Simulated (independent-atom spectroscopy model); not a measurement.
## Simulated characterisation of LiMn₇O₁₂

Density 4.724 g/cm³ (from a DFT-relaxed cell); formula mass 584 g/mol; mass fractions Li 1.2 %, Mn 65.9 %, O 32.9 %.

**Photoelectron survey.** Simulated survey. Each area is atoms × Dirac-Hartree-Slater cross section × dipole angular factor (unpolarised light) × TPP-2M mean free path, with flat transmission and tabulated elemental binding energies, so there are no chemical shifts. The TPP-2M gap parameter is set to 0, which shortens the paths if the solid is an insulator. Listed are full shells bound by more than 14 eV, with kinetic energy above 150 eV and area above 1 % of the strongest (a doublet is listed only if both partners pass the cuts on binding and kinetic energy, and then whole if its stronger partner passes 1 %); Auger lines and the 2s levels of N, O and F are left out, and shallow levels are bands in real solids.

Conditions: photon energy 1486.7 eV, 90° between source and analyser.

```
binding energy (eV)  assignment  relative intensity
               47.2       Mn 3p                23.6
               82.3       Mn 3s                12.2
              532.0        O 1s                67.4
              638.7    Mn 2p3/2               100.0
              649.9    Mn 2p1/2                51.2
              769.1       Mn 2s                46.7
```

**Electron mean free paths.** Calculated: TPP-2M for λ, Dirac partial waves of free atoms for elastic scattering, and the effective attenuation length L = λ(1 − 0.738 ω), ω being the single-scattering albedo. The TPP-2M gap parameter is set to 0, which shortens the paths if the solid is an insulator. Both formulas are extrapolated above 2 keV.

TPP-2M valence count per formula unit: 122; free-electron plasmon energy 28.6 eV.

| energy (eV) | inelastic λ (nm) | elastic (nm) | transport (nm) | albedo | attenuation length (nm) |
| --- | --- | --- | --- | --- | --- |
| 700 | 1.57 | 0.839 | 4.55 | 0.257 | 1.27 |
| 1000 | 2.04 | 1.05 | 7.50 | 0.214 | 1.72 |
| 1200 | 2.35 | 1.18 | 9.80 | 0.193 | 2.01 |
| 1400 | 2.65 | 1.31 | 12.3 | 0.177 | 2.30 |
| 3000 | 4.86 | 2.23 | 39.4 | 0.110 | 4.47 |
| 3080 | 4.97 | 2.27 | 41.1 | 0.108 | 4.57 |
| 5000 | 7.41 | 3.26 | 89.4 | 0.077 | 6.99 |
| 5780 | 8.36 | 3.66 | 114 | 0.069 | 7.94 |
